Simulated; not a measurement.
## Notes on a calculation: RaI2 in the fluorite structure

Method: PBEsol, scalar-relativistic; no spin polarisation; PAW, 600 eV, 6×6×6 k-mesh, Gaussian smearing of 0.05 eV. The datasets are the program's generated set soft_2.

The cell came from substitution into a structure type; no database entry of this phase was matched, which doesn't show that none exists.

The first cell:

```yaml
crystal:
  lattice:
    - [0.00000, 4.52759, 4.52759]
    - [4.52759, 0.00000, 4.52759]
    - [4.52759, 4.52759, 0.00000]
  atoms:
    - { symbol: Ra, position: [0.00000, 0.00000, 0.00000] }
    - { symbol: I, position: [0.25000, 0.25000, 0.25000] }
    - { symbol: I, position: [0.75000, 0.75000, 0.75000] }
```

The runs in order:

```csv
run,level,k-mesh,kind,V (Å³/atom),P (GPa),E − E(final) (meV/atom),gap on the mesh (eV)
1,PBEsol,6×6×6,fixed cell,61.87,-2.9,141.7,3.03
2,PBEsol,6×6×6,fixed cell,60.67,-2.8,120.1,3.08
3,PBEsol,6×6×6,fixed cell,57.64,-2.5,69.8,3.20
4,PBEsol,6×6×6,fixed cell,54.76,-2.0,29.1,3.32
5,PBEsol,6×6×6,fixed cell,52.02,-1.4,0.0,3.45
```

At this volume the pressure is -1.4 GPa; it isn't quite the equilibrium of this level of theory.

The final structure (symmetry read at 0.01 Å). The structure is cubic, space group Fm-3m (No. 225). The conventional cell has a = 8.546 Å, b = 8.546 Å, c = 8.546 Å, α = 90.00°, β = 90.00°, γ = 90.00°. Ra (site symmetry m-3m) is surrounded by 8 I at 3.70 Å. I (site symmetry -43m) has 4 Ra at 3.70 Å as nearest neighbours. (Neighbours are counted to 15 % beyond the shortest distance.)

```json
{"atom": "Ra", "site": "4a", "symmetry": "m-3m", "x": "0.0000", "y": "0.0000", "z": "0.0000"}
{"atom": "I", "site": "8c", "symmetry": "-43m", "x": "0.2500", "y": "0.7500", "z": "0.7500"}
```

At the final geometry the gap, band path included, is 3.45 eV. The runs in the table took roughly 1.4 core-minutes.

**What lies behind the numbers.**

Formal charges Ra²⁺, I⁻ balance and leave closed shells on every ion, so a band insulator is expected, and the gap is 3.45 eV.

Shannon's ionic radii give a check on the bond lengths: Ra²⁺ with 8 neighbours 1.48 Å + I⁻ 2.20 Å (six-fold value) = 3.68 Å against a computed mean of 3.70 Å. Sums and bonds agree within 3 %, so ion sizes set the bond lengths.

Kohn–Sham gaps of semilocal functionals lie under measured ones, often by a third or more. Spin–orbit coupling, which matters for such heavy elements, is left out.
